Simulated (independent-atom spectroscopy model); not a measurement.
**Neutron scattering length density of LiVPO₄F**

Material: LiVPO₄F, density 3.104 g/cm³ (from a DFT-relaxed cell). Computed from tabulated neutron scattering lengths and cross sections; absorption goes as the wavelength, and magnetic scattering is left out.

Input settings:

```yaml
task: "neutron"
elements: ["Li", "V", "P", "O", "F"]
counts: [1, 1, 1, 4, 1]
density: 3.104   # g/cm^3
wavelength: 1.798   # A
hydrogen: "none present"
```

Wavelength 1.798 Å.

| Item | Value |
| --- | --- |
| Scattering length density | 3.44 × 10⁻⁶ Å⁻² |
| Critical q | 0.0132 Å⁻¹ |
| Absorption coefficient | 0.824 cm⁻¹ |
| Incoherent coefficient | 0.0653 cm⁻¹ |
| N × coherent cross section (no crystal structure) | 0.269 cm⁻¹ |
| 1/e length, absorption and incoherent | 11.2 mm |
| X-ray scattering length density at Cu Kα (rₑNΣf₁, Henke) | 25.3 × 10⁻⁶ Å⁻² |
